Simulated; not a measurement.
# Data sheet: CoGe (DFT)

CoGe:
```
CELL_PARAMETERS angstrom
      5.86961     1.87798     0.00000
     -5.86961     1.87798     0.00000
     -0.80403     0.00000     4.86117
ATOMIC_POSITIONS crystal
  Co 0.00000 0.00000 0.00000
  Co 0.00000 0.00000 0.50000
  Co 0.80409 0.19591 0.67441
  Co 0.19591 0.80409 0.32559
  Ge 0.81693 0.18307 0.18225
  Ge 0.18307 0.81693 0.81775
  Ge 0.56958 0.43042 0.28042
  Ge 0.43042 0.56958 0.71958
```

Space group C2/m (No. 12); conventional cell a = 11.7392 Å, b = 3.7560 Å, c = 4.9272 Å, α = γ = 90.00°, β = 99.39°.

Method: PBE in a plane-wave PAW code. Geometry: relaxed at this level of theory. Other levels are named where they apply.

**Cell and energy**

```yaml
volume_per_atom: 13.40 Å³
density: 8.15 g/cm³
Formation energy from the elements (no fitted shifts): -0.20 eV/atom
```

**Electronic structure**

```yaml
electronic_character: metallic (no gap)
Density of states at the Fermi level: 0.55 states/eV per atom (mean over ±0.08 eV)
```

The workflow started from a Materials Project entry (that database holds measured and hypothetical structures alike); the Crystallography Open Database copy checked does not list it. Whether it is the stable phase at ambient conditions was not checked. The cell was relaxed with PBE under the symmetry of its start; its stability against distortions is not shown here. No spin polarisation was allowed. The references are the lowest solids computed at this level, not always the standard phases. Scalar-relativistic: spin–orbit coupling is off unless named, which matters more the heavier the elements.

Potentials: the earlier of the program's two PAW sets.
